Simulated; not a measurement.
A starting guess for SiRh:

```
CELL_PARAMETERS angstrom
      5.11169     0.00000     0.00000
     -2.55584     4.42685     0.00000
      0.00000     0.00000     4.12469
ATOMIC_POSITIONS crystal
  Rh 0.50000 0.00000 0.00000
  Rh 0.50000 0.50000 0.00000
  Rh 0.00000 0.50000 0.00000
  Si 0.00000 0.00000 0.00000
  Si 0.33333 0.66667 0.50000
  Si 0.66667 0.33333 0.50000
```

Q: What pressure does DFT-PBE with PAW potentials find here?

A: 3.7 GPa.

Q: Cell and atoms are relaxed under the start's symmetry. What changes?

A: The volume grows by 0.6 % and the energy changes by -99 meV/atom; space group P6/mmm. Structure at the end of this first relaxation, on a coarse k-mesh:
```
CELL_PARAMETERS angstrom
      5.31144     0.00000     0.00000
     -2.65572     4.59984     0.00000
      0.00000     0.00000     3.84147
ATOMIC_POSITIONS crystal
  Rh 0.50000 0.00000 0.00000
  Rh 0.50000 0.50000 0.00000
  Rh 0.00000 0.50000 0.00000
  Si 0.00000 0.00000 0.00000
  Si 0.33333 0.66667 0.50000
  Si 0.66667 0.33333 0.50000
```

The cell is a constructed one: a structure type filled with these elements; neither database checked (COD, Materials Project) lists it. COD files the formula under space group No. 14, so this cell is another polymorph or a model. Its standing as an ambient phase is unchecked. The cell was relaxed with PBE under the symmetry of its start; its stability against distortions is not shown here. The run is not spin-polarised.

Potentials: the later of the program's two PAW sets.
